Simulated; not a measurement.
Sb: a form to analyse

```
CELL_PARAMETERS angstrom
     -4.04681     4.04681     4.04681
      4.04681    -4.04681     4.04681
      4.04681     4.04681    -4.04681
ATOMIC_POSITIONS crystal
  Sb 0.00000 0.25000 0.50000
  Sb 0.25000 0.50000 0.00000
  Sb 0.50000 0.00000 0.25000
  Sb 0.25000 0.25000 0.25000
```

Problem. Write the same structure as an XYZ file.

Solution. 
```xyz
4
Lattice="-4.0468 4.0468 4.0468 4.0468 -4.0468 4.0468 4.0468 4.0468 -4.0468" Properties=species:S:1:pos:R:3 pbc="T T T"
Sb     3.0351     1.0117    -1.0117
Sb     1.0117    -1.0117     3.0351
Sb    -1.0117     3.0351     1.0117
Sb     1.0117     1.0117     1.0117
```

Cell and atoms are relaxed ones (PBE, not spin-polarised, no dispersion term). This is a model phase: the elements were set into a structure type, and it need not exist. Worked out with spglib and pymatgen to 0.01 Å.
